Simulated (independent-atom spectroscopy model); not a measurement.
Calculated: specular X-ray reflectivity by Parratt recursion with Névot-Croce roughness and Henke factors; no beam divergence or background; θ is the grazing angle of incidence, not 2θ. Photon energy 17479.3 eV (λ = 0.7093 Å).

Task: A film of Nb lies on GaAs (density 5.32 g/cm³, roughness 0.42 nm). What thickness, density and surface roughness give this curve?

```
θ (°)  log₁₀ R
  0.1    -0.01
 0.15    -0.17
  0.2    -0.85
 0.25    -1.60
  0.3    -2.55
 0.35    -3.05
  0.4    -2.96
 0.45    -3.13
  0.5    -3.58
 0.55    -4.45
  0.6    -5.67
 0.65    -4.70
  0.7    -4.64
 0.75    -4.90
  0.8    -5.41
 0.85    -5.96
  0.9    -5.93
 0.95    -5.87
    1    -5.99
 1.05    -6.22
  1.1    -6.47
 1.15    -6.64
  1.2    -6.76
 1.25    -6.90
  1.3    -7.07
 1.35    -7.24
  1.4    -7.41
 1.45    -7.57
  1.5    -7.74
 1.55    -7.91
  1.6    -8.08
 1.65    -8.25
  1.7    -8.43
 1.75    -8.60
  1.8    -8.78
 1.85    -8.96
```

Result: The curve was made with thickness 7.16 nm, density 7.75 g/cm³ and roughness 0.93 nm. In a fit the fringe spacing fixes the thickness, the fringe contrast, and the critical angle where the film's is the higher one, the density, and the decay at high angle the roughness. Three successive clear minima on this grid, from 0.35° to 0.85°, give λ/(2Δsin θ) ≈ 8.1 nm without a refraction correction.
